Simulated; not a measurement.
**Kick along a soft mode, then relaxed in GeTe4Pb3**

Method: DFT PBE, scalar-relativistic, plane waves, PAW. Settings: plane waves to 420 eV, k-mesh 6×6×2 (Γ-centred), Gaussian smearing 0.05 eV. Spin–orbit coupling is left out, which can shift energies with elements as heavy as these. No spin polarisation. Energies are free energies at this smearing, counted from the undisturbed cell; pressure is positive in compression.

Zero of the scan (relaxed at this level; it needn't be the usual structure):

```
Ge Te Pb
1.0
     4.56085    0.00000    0.00000
     0.00000    4.56085    0.00000
     0.00000    0.00000   12.91795
Ge Te Pb
1 4 3
Direct
  0.00000 0.00000 0.00000
  0.00000 0.00000 0.23769
  0.50000 0.50000 0.00000
  0.00000 0.00000 0.76231
  0.50000 0.50000 0.50000
  0.50000 0.50000 0.75345
  0.00000 0.00000 0.50000
  0.50000 0.50000 0.24655
```

The atoms are moved along a zone-centre mode of 109i cm⁻¹ (Å):

| atom | ux | uy | uz |
| --- | --- | --- | --- |
| Ge1 | 0.150 | 0.000 | 0.000 |
| Te2 | -0.009 | 0.000 | 0.000 |
| Te3 | -0.079 | 0.000 | 0.000 |
| Te4 | -0.009 | 0.000 | 0.000 |
| Te5 | -0.006 | 0.000 | 0.000 |
| Pb6 | 0.004 | 0.000 | 0.000 |
| Pb7 | 0.004 | 0.000 | 0.000 |
| Pb8 | 0.004 | 0.000 | 0.000 |

Cell and atoms are then relaxed.

**Question.** Does the relaxation return to the undisturbed structure?

**Answer.** No. It ends 15.6 meV/atom below it. The final space group reads Pmm2 (tolerance 0.01 Å) and the volume changes by 1.72 %.

Final structure:

```yaml
crystal:
  lattice:
    - [4.68157, 0.00000, 0.00000]
    - [0.00000, 4.52116, 0.00000]
    - [0.00000, 0.00000, 12.91308]
  atoms:
    - { symbol: Ge, position: [0.05515, 0.00000, 0.00000] }
    - { symbol: Te, position: [0.99074, 0.00000, 0.23939] }
    - { symbol: Te, position: [0.43921, 0.50000, 0.00000] }
    - { symbol: Te, position: [0.99074, 0.00000, 0.76061] }
    - { symbol: Te, position: [0.48860, 0.50000, 0.50000] }
    - { symbol: Pb, position: [0.51693, 0.50000, 0.75217] }
    - { symbol: Pb, position: [0.01438, 0.00000, 0.50000] }
    - { symbol: Pb, position: [0.51693, 0.50000, 0.24783] }
```

The relaxation, step by step (energy from the first step; small jumps at an unchanged geometry come where the plane waves are selected anew for the new cell):

```tsv
step	ΔE (meV/atom)	largest force component (eV/Å)	pressure (GPa)
1	0.0	0.317	0.11
2	-4.7	0.287	0.03
3	3.3	0.933	0.93
4	-5.5	0.249	-0.38
5	-9.4	0.050	-0.12
6	-9.8	0.052	-0.04
7	-9.9	0.030	-0.02
8	-9.9	0.009	0.03
9	-9.9	0.008	-0.01
10	-10.0	0.008	-0.01
```

Cost: 1 run of about 8.6 core-minutes, on Arm Neoverse V2 (shared hosts).